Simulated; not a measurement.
MoPt (L1₀ or tetragonal B2, space group No. 123) at seven volumes, DFT-PBEsol with PAW potentials, shape and atoms relaxed at each. One row is withheld.

```tsv
V (Å³/atom)	P (GPa)
13.563	35.53
14.010	?
14.458	9.87
14.905	0.00
15.352	-8.29
15.799	-15.25
16.246	-21.07
```

### Question
Fit the shown pressures and predict the withheld one.

### Answer
Third-order Birch–Murnaghan: P = (3/2)B₀(x^(7/2) − x^(5/2))[1 + (3/4)(B′ − 4)(x − 1)] with x = (V₀/V)^(2/3). Least squares on the six rows gives V₀ = 14.905 Å³/atom, B₀ = 300.5 GPa, B′ = 4.77. At V = 14.010, x = 1.0421 and P = 21.58 GPa. The run itself gave 21.60 GPa.

Space group P4/mmm (L1₀ or tetragonal B2). The start of the workflow was typed in or built on a structure type; neither database checked (COD, Materials Project) lists it. Its standing as an ambient phase is unchecked. The PBEsol relaxation kept the symmetry of its start; its stability against distortions is not shown here. No spin polarisation was allowed. Scalar-relativistic: spin–orbit coupling is off unless named, which matters more the heavier the elements.

Potentials: the earlier of the program's two PAW sets. The files were generated under PBE; for other functionals the program regenerates the frozen cores, and for LDA and PBEsol the local potential too.
